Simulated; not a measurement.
A starting guess for Mn:

```xyz
2
Lattice="2.5385 0.0000 0.0000 -1.2692 2.1984 0.0000 0.0000 0.0000 4.1215" Properties=species:S:1:pos:R:3 pbc="T T T"
Mn     0.0000     1.4656     1.0304
Mn     1.2692     0.7328     3.0911
```
Starting moments (μB, in the order of the atoms Mn Mn): 4.0 4.0.

Problem. What pressure does DFT-PBEsol with PAW potentials find here?

Solution. -26.5 GPa.

Problem. Cell and atoms are relaxed under the start's symmetry. What changes?

Solution. The volume shrinks by 10.2 % and the energy changes by -107 meV/atom; space group P6_3/mmc. Structure at the end of this first relaxation, on a coarse k-mesh:
```xyz
2
Lattice="2.4501 0.0000 0.0000 -1.2251 2.1219 0.0000 0.0000 0.0000 3.9710" Properties=species:S:1:pos:R:3 pbc="T T T"
Mn     0.0000     1.4146     0.9927
Mn     1.2251     0.7073     2.9782
```

A made-up cell: these elements were put on the sites of a structure type; the Crystallography Open Database copy checked does not list it. It is not the phase usual at ambient conditions (space group No. 217). The cell was relaxed with PBEsol under the symmetry of its start; whether a distortion lowers the energy is not shown. The workflow began spin-polarised and lost its moments.

Potentials: the later of the program's two PAW sets.
